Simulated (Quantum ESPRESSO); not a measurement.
Field gradients of Rb₂ZrF₆ from a PBE PAW density (pw.x of a modified build of Quantum ESPRESSO, JTH datasets) with the all-electron reconstruction of Petrilli and co-workers, 22.5 Ha, k-mesh 4×4×5 through Γ:

```
Rb2ZrF6
1.0
    6.11047     0.00000     0.00000
   -3.05523     5.29182     0.00000
    0.00000     0.00000     4.76286
Rb Zr F
2 1 6
Cartesian
  0.00000   3.52788   3.31705
  3.05523   1.76394   1.44581
  0.00000   0.00000   0.00000
  4.63264   0.85322   3.69691
 -1.57742   4.43860   1.06595
  3.05523   3.58538   3.69691
  0.00000   1.70644   1.06595
  1.47782   0.85322   3.69691
  1.57741   4.43860   1.06595
```
The cell was made here from a computed Materials Project entry: F4 and its equivalents moved by 0.04 Å along (-0.36, 0.21, 0.91), space group kept. The parent is Rb2ZrF6 in P-3m1; whether this form has been observed was not checked. Stability against distortions was not tested. The run has no spin polarisation.

Vzz is the sum of three terms, each taken along its main axis: the smooth valence density, the ions (nucleus and frozen core) with the augmentation charges of all other spheres, and the all-electron minus smooth density in the atom's own sphere. The split hangs on the datasets.  Cores are frozen. Against all-electron runs on small test molecules, this scheme's |Vzz| missed by −6 to +4 % (−29 % in KF) on F. Rb, Zr had no test against all-electron runs.

```csv
site,smooth valence density,ions and other spheres,own sphere,Vzz (a.u.)
"Rb (atoms 1, 2)",0.019,-0.025,(withheld),(withheld)
Zr (atom 3),0.085,-0.083,(withheld),(withheld)
"F (atoms 4, 5, 6, 7, 8, 9)",-0.367,0.419,(withheld),(withheld)
```

Question: Complete the blanks.

Answer: 
- Rb (atoms 1, 2), own sphere: -0.189
- Rb (atoms 1, 2), Vzz (a.u.): -0.195
- Zr (atom 3), own sphere: 0.755
- Zr (atom 3), Vzz (a.u.): 0.757
- F (atoms 4, 5, 6, 7, 8, 9), own sphere: 0.142
- F (atoms 4, 5, 6, 7, 8, 9), Vzz (a.u.): 0.194
